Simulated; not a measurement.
Ti2Ga in space group P6_3/mmc (No. 194; Ti on 2d, Ti on 2a, Ga on 2c) at seven volumes, the unnamed program at the PBE level (PAW), shape and atoms relaxed at each. One row is withheld.

| V (Å³/atom) | P (GPa) |
|---|---|
| 14.745 | 13.63 |
| 15.231 | 8.38 |
| 15.717 | 3.86 |
| 16.203 | -0.01 |
| 16.689 | ? |
| 17.175 | -6.19 |
| 17.661 | -8.63 |

Task: Fit the shown pressures and predict the withheld one.

Result: P = (3/2)B₀(x^(7/2) − x^(5/2))[1 + (3/4)(B′ − 4)(x − 1)] with x = (V₀/V)^(2/3). Least squares on the six rows gives V₀ = 16.202 Å³/atom, B₀ = 119 GPa, B′ = 4.08. At V = 16.689, x = 0.9805 and P = -3.32 GPa. The run itself gave -3.33 GPa.

The workflow started from an entry of the Crystallography Open Database (COD). Its standing as an ambient phase is unchecked. The cell was relaxed with PBE under the symmetry of its start; whether a distortion lowers the energy is not shown. No spin polarisation was allowed.

Potentials: the later of the program's two PAW sets.
